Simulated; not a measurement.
Crystals of one structure type (bcc (W type)), relaxed and computed with plane-wave PAW LDA.

| crystal | a (Å) | spin order and moments (μB) |
|---|---|---|
| Na | 4.053 | not spin-polarised |
| V | 2.926 | moments vanished |
| Cr | 2.788 | moments vanished |
| Nb | 3.248 | not spin-polarised |
| Mo | 3.112 | not spin-polarised |
| Ba | 4.759 | not spin-polarised |
| Ta | ___ | not spin-polarised |

### Question
Complete the blanks.

### Answer

- Ta, a (Å): 3.253

Began spin-polarised and lost the moments: V, bcc (W type); Cr, bcc (W type). All cells were relaxed under the symmetry of their starts (and spin orders); stability against distortions was not tested throughout. Rows with no word on spin ran without spin polarisation. Scalar-relativistic: spin–orbit coupling is off unless named, which matters more the heavier the elements.

Potentials: the earlier of the program's two PAW sets. The files were generated under PBE; for other functionals the program regenerates the frozen cores, and for LDA and PBEsol the local potential too.
